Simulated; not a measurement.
An input:

Input:
```yaml
crystal:
  lattice:
    - [6.2317504048, 0.0, 0.0]
    - [-3.1158752024, 5.3968541606, 0.0]
    - [0.0, 0.0, 4.5594003879]
  atoms:
    - { symbol: Y, position: [0.3333333333, 0.6666666667, 0.75] }
    - { symbol: Y, position: [0.6666666667, 0.3333333333, 0.25] }
    - { symbol: Al, position: [0.1478803936, 0.2957607871, 0.25] }
    - { symbol: Al, position: [0.8521196064, 0.7042392129, 0.75] }
    - { symbol: Al, position: [0.8521196064, 0.1478803936, 0.75] }
    - { symbol: Al, position: [0.1478803936, 0.8521196064, 0.25] }
    - { symbol: Al, position: [0.7042392129, 0.8521196064, 0.25] }
    - { symbol: Al, position: [0.2957607871, 0.1478803936, 0.75] }
kpoints:
  mp_grid: { grid: [8, 8, 9] }
  band_path:
    path:
      - [[0.0, 0.0, 0.0], [0.5, 0.0, 0.0], [0.3333333333, 0.3333333333, 0.0], [0.0, 0.0, 0.0], [0.0, 0.0, 0.5], [0.5, 0.0, 0.5], [0.3333333333, 0.3333333333, 0.5], [0.0, 0.0, 0.5]]  # Γ-M-K-Γ-A-L-H-A
      - [[0.5, 0.0, 0.5], [0.5, 0.0, 0.0]]  # L-M
      - [[0.3333333333, 0.3333333333, 0.5], [0.3333333333, 0.3333333333, 0.0]]  # H-K
    npoints: 12
basis: { xc_grid: 2 }
hamiltonian:
  xc: pbesol
  pseudopotentials: { kind: paw }
scf:
  n_extra_bands: 16
  convergence: { dr2_threshold: 0.0000000001 }
  occupations: { method: gaussian, width: 0.1 }
checkpoint: { write: metal.run }
output:
  forces: true
  stress: true
  eigenvalues: true
  cutoff_correction: 700 eV
  dos:
    e_range: [-15.0, 12.0]
    de: 0.05
    nscf_kmesh: { grid: [12, 12, 14] }
    projected: { site_lists: { cell: [Al, Y] } }
```

Task: How many symmetry operations and irreducible k-points will the run report?

Result: 24 operations, 50 of 576 k-points.

Task: With a cutoff of 420 eV, how many plane waves at Γ?

Result: 2991.

It took very roughly 70 core-seconds on shared server cores.

Space group P6_3/mmc. The first step of the workflow began from a Materials Project structure, measured or hypothetical; the Crystallography Open Database copy checked does not list it. Its standing as an ambient phase is unchecked. The PBEsol relaxation kept the symmetry of its start; of distortions, only those at the zone centre were tested. The run is not spin-polarised.

Potentials: the later of the program's two PAW sets.

The program is a plane-wave DFT code.
